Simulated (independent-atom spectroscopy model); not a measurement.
# Data sheet for Tb₃Co from an independent-atom model

Density 8.7 g/cm³ (from a DFT-relaxed cell); formula mass 536 g/mol; mass fractions Tb 89.0 %, Co 11.0 %.

**X-ray optical constants.** Calculated from Henke scattering factors for independent atoms, n = 1 − δ + iβ; rough below about 100 eV and near edges. The attenuation length counts photoabsorption alone, and no critical angle is given where β exceeds 0.3 δ.

| hν (eV) | δ | β | attenuation length (μm) | critical angle (°) |
| --- | --- | --- | --- | --- |
| 51.9 | 9.180e-02 | 7.981e-02 | 0.0238 | – |
| 91.84 | 3.675e-02 | 2.793e-02 | 0.0385 | – |
| 108 | 2.791e-02 | 2.083e-02 | 0.0438 | – |
| 524.9 | 2.819e-03 | 1.158e-03 | 0.162 | – |
| 676.8 | 1.754e-03 | 6.053e-04 | 0.241 | – |
| 2260 | 2.626e-04 | 9.391e-05 | 0.465 | – |
| 4510.8 | 6.910e-05 | 8.558e-06 | 2.56 | 0.674 |
| 12398.4 | 9.657e-06 | 1.050e-06 | 7.58 | 0.252 |

The total electron density is 2.17 per Å³.

**Electron-excited X-ray lines.** Calculated thin-foil intensities (RBEB ionisation, xraylib yields and rates) for an ideal detector. Only a fixed set of main lines is modelled (Kα, Kβ; from Sc Lℓ, Lη, Lα, Lβ1-4,6,15, Lγ1-3; from Gd Mα and Mβ, which are rough), and Siegbahn partners within 80 eV are merged at their weighted mean. Lines under 0.5 % are left out.

Conditions: 120 keV beam, spectrum up to 10 keV.

```
energy (keV)  assignment  relative intensity
       0.678       Co Lℓ                 2.8
       0.693       Co Lη                0.74
       0.776    Co Lα1,2                31.6
       0.791      Co Lβ1                 9.0
       0.866    Co Lβ3,4                 1.7
       1.239    Tb Mα1,2                69.0
       1.272       Tb Mβ                26.8
       5.546       Tb Lℓ                 4.2
       6.269    Tb Lα1,2               100.0
       6.284       Tb Lη                 1.2
       6.925    Co Kα1,2                34.9
       6.940      Tb Lβ4                 8.5
       6.977      Tb Lβ1                44.0
       7.097      Tb Lβ3                12.0
       7.116      Tb Lβ6                0.98
       7.367   Tb Lβ2,15                16.9
       7.649    Co Kβ1,3                 4.7
       8.105      Tb Lγ1                 7.7
       8.413    Tb Lγ2,3                 5.0
```

**Photoelectron survey.** Simulated survey. Each area is atoms × Dirac-Hartree-Slater cross section × dipole angular factor (unpolarised light) × TPP-2M mean free path, with flat transmission and tabulated elemental binding energies, so there are no chemical shifts. The TPP-2M gap parameter is set to 0, which shortens the paths if the solid is an insulator. At this photon energy non-dipole terms are ignored and TPP-2M is extrapolated. Listed are full shells bound by more than 14 eV, with kinetic energy above 150 eV and area above 1 % of the strongest (a doublet is listed only if both partners pass the cuts on binding and kinetic energy, and then whole if its stronger partner passes 1 %); Auger lines and the 2s levels of N, O and F are left out, and shallow levels are bands in real solids.

Conditions: photon energy 5414.7 eV, 90° between source and analyser.

```tsv
binding energy (eV)	assignment	relative intensity
22.6	Tb 5p3/2	3.7
28.7	Tb 5p1/2	2.1
45.6	Tb 5s	2.6
101.0	Co 3s	1.7
150.5	Tb 4d	28.2
284.1	Tb 4p3/2	27.4
322.4	Tb 4p1/2	15.0
396.0	Tb 4s	14.6
778.1	Co 2p3/2	6.2
793.2	Co 2p1/2	3.3
925.1	Co 2s	10.1
1241.1	Tb 3d5/2	76.0
1276.9	Tb 3d3/2	55.9
1611.0	Tb 3p3/2	100.0
1768.0	Tb 3p1/2	51.9
1968.0	Tb 3s	42.3
```
